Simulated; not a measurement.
Polymorphs of VBiO4

12 relaxations of VBiO4 ended in 9 distinct structures. All values below come from r2SCAN (plane waves to 500 eV, PAW, scalar-relativistic).

| # | space group | Pearson | type | E − E(lowest) (eV/atom) | V (Å³/atom) | gap (eV, no SOC) | runs ending here | spin order |
|---|---|---|---|---|---|---|---|---|
| 1 | I4₁/a | tI24 | – | 0.000 | 12.70 | 2.50 | 2 | non-magnetic |
| 2 | I4₁/amd | tI24 | AFLOW prototype A4BC_tI24_141_h_b_a (as in ZrSiO4) | 0.001 | 14.31 | 2.89 | 3 | non-magnetic |
| 3 | P2₁ | mP12 | – | 0.053 | 15.58 | 3.30 | 1 | non-magnetic |
| 4 | P2/c | mP12 | – | 0.135 | 14.15 | 2.08 | 1 | non-magnetic |
| 5 | P-43m | cP6 | – | 0.189 | 15.48 | 3.10 | 1 | non-magnetic |
| 6 | I-4 | tI12 | – | 0.213 | 26.93 | 2.91 | 1 | non-magnetic |
| 7 | I-4m2 | tI12 | – | 0.296 | 12.80 | 1.64 | 1 | non-magnetic |
| 8 | P6/mmm | hP6 | – | 1.96 | 10.68 | 0.00 | 1 | spin-polarised, with opposite induced moments |
| 9 | R-3m | hR6 | – | 2.11 | 14.85 | 0.00 | 1 | ferromagnetic |

I4₁/a, tI24, non-magnetic is the lowest of the structures calculated here, level within the accuracy with I4₁/amd, tI24, AFLOW prototype A4BC_tI24_141_h_b_a (as in ZrSiO4), non-magnetic.

VBiO$_{4}$ is modelled in the tetragonal space group I4₁/a, origin choice 1 (No. 88), Pearson symbol tI24. Conventional cell: a = 5.1214 Å, b = 5.1214 Å, c = 11.6230 Å, α = 90.00°, β = 90.00°, γ = 90.00°. Bi on 4a is coordinated by 8 O at 2.431–2.475 Å. V on 4b has 4 O at 1.723 Å (tetrahedral). O on 16f sees 1 V at 1.723 Å and 2 Bi at 2.431–2.475 Å (trigonal planar). (Neighbours: up to the widest gap in distance over summed covalent radii, below 1.35, at either atom; cation-cation and far metal-metal contacts left out.)
(The calculation used a cell of 12 atoms; values per cell refer to that cell.)

Probably no minimum, since a slightly shaken restart fell lower: P6/mmm, hP6, spin-polarised, with opposite induced moments (by 1.91 eV/atom, to P2₁). 1 run with a doubtful electronic state, a coarser numerical grid, an end not at rest or a source that can't be used is left out. 1 generated cell of layers, chains or molecules, poorly bound without dispersion, is left out. Each run could gain symmetry but not lose that of its start, so entries can be saddle points. All of these are generated cells (placed on structure types, drawn at random, substituted or restacked) that were not matched to a known phase here. Each structure is listed in the lowest spin state found for it. Energies are at zero temperature and pressure, without zero-point motion. Each cell has its own k-point mesh; energy differences are given only to the digits this allows. Spin states reached: non-magnetic, spin-polarised, with opposite induced moments, ferromagnetic; non-magnetic ones ran without spin or lost their moments; spin orders were not searched systematically. No Hubbard U is applied. Without spin-orbit coupling the bands of the heavy element are not split, so the gap can be far off. Gaps of cells over 8 atoms come from the SCF mesh and high-symmetry points alone.
